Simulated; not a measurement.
NbZn3 under strain

All numbers below come from an electronic-structure code, DFT r2SCAN, scalar-relativistic, plane waves, PAW. Run with 500 eV cutoff, 14×14×14 k-mesh, Gaussian smearing of 0.10 eV, no spin polarisation.

Starting point, cell and atoms relaxed:

```xyz
4
Lattice="3.9016 0.0000 0.0000 0.0000 3.9016 0.0000 0.0000 0.0000 3.9016" Properties=species:S:1:pos:R:3 pbc="T T T"
Nb    0.0000    0.0000    0.0000
Zn    0.0000    1.9508    1.9508
Zn    1.9508    0.0000    1.9508
Zn    1.9508    1.9508    0.0000
```

Deformation: all cell vectors scaled alike, the atoms relaxed, all within the symmetry that the strain leaves. Energies are extrapolated to zero smearing.

```tsv
strain (%)	ΔE (meV/atom)	a (Å)	b (Å)	c (Å)
-6.0	254.9	3.667	3.667	3.667
-4.0	105.1	3.746	3.746	3.746
-2.0	24.4	3.824	3.824	3.824
+0.0	0.0	3.902	3.902	3.902
+2.0	21.2	3.980	3.980	3.980
+4.0	78.9	4.058	4.058	4.058
+6.0	165.7	4.136	4.136	4.136
```

Problem. What stiffness (1/V) d²E/dε² at zero strain does a cubic fit over all points give?

Solution. A cubic fit gives (1/V) d²E/dε² = 1263 GPa at zero strain (nine times the bulk modulus at fixed shape).

Cost: 7 runs of about 4.3 core-minutes in all, on Arm Neoverse V1 (shared hosts).